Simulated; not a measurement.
Starting cell, ZrN (rock salt):

```yaml
crystal:
  lattice:
    - [0.00000, 2.29761, 2.29761]
    - [2.29761, 0.00000, 2.29761]
    - [2.29761, 2.29761, 0.00000]
  atoms:
    - { symbol: N, position: [0.00000, 0.00000, 0.00000] }
    - { symbol: Zr, position: [0.50000, 0.50000, 0.50000] }
```

Two-dimensional scan of atom 1 (N, nearest neighbour Zr at 2.298 Å; its periodic images, 3.2 Å or more away, move with it): u runs along (1.000, 0.000, 0.000), v along (0.000, 0.000, 1.000) (Cartesian). Cell and other atoms are fixed.

Calculation: PBE (plane waves to 420 eV, PAW, scalar-relativistic). k mesh 14×14×14 (Γ-centred), Fermi-Dirac smearing 0.05 eV. The energy includes the smearing's −TS. With partly filled bands, energies and forces of such displacements shift with the k mesh and the smearing. The PAW data are the program's earlier set. ZrN is run without spin polarisation. ZrN was relaxed with its symmetry unable to fall. The last digit holds for this mesh only.

Changes of ΔE (meV/cell) from the point u = 0.000 Å, v = 0.000 Å when one coordinate moves alone (two changes are said to add if the coupling is within 5 % of the smaller one, nearly so within 20 %):

| point | change |
|---|---|
| u = 0.000 Å, v = -0.340 Å | 621.7 |
| u = 0.000 Å, v = -0.227 Å | 262.6 |
| u = 0.000 Å, v = -0.113 Å | 64.9 |
| u = -0.340 Å, v = 0.000 Å | 621.7 |
| u = -0.227 Å, v = 0.000 Å | 262.6 |
| u = -0.113 Å, v = 0.000 Å | 64.9 |
| u = 0.113 Å, v = 0.000 Å | 64.9 |
| u = 0.227 Å, v = 0.000 Å | 262.6 |
| u = 0.340 Å, v = 0.000 Å | 621.7 |
| u = 0.000 Å, v = 0.113 Å | 64.9 |
| u = 0.000 Å, v = 0.227 Å | 262.6 |
| u = 0.000 Å, v = 0.340 Å | 621.7 |

Problem. What is the change at u = 0.340 Å, v = -0.227 Å, where both move, and how far is it from the sum?

Solution. The sum of the single changes is 621.7 + (262.6) = 884.3; the calculation gives 836.6, so the coupling contributes -47.7 (under 20 % of the smaller single change, nearly additive).

Problem. Do the two effects add at u = 0.340 Å, v = -0.113 Å? Give the computed change.

Solution. The sum of the single changes is 621.7 + (64.9) = 686.6; the calculation gives 672.2, so the coupling contributes -14.4 (over 20 % of the smaller single change, not additive).

(For displaced atoms, the force is minus the slope of the energy, and its curvature is a force constant, which sets phonon frequencies.)
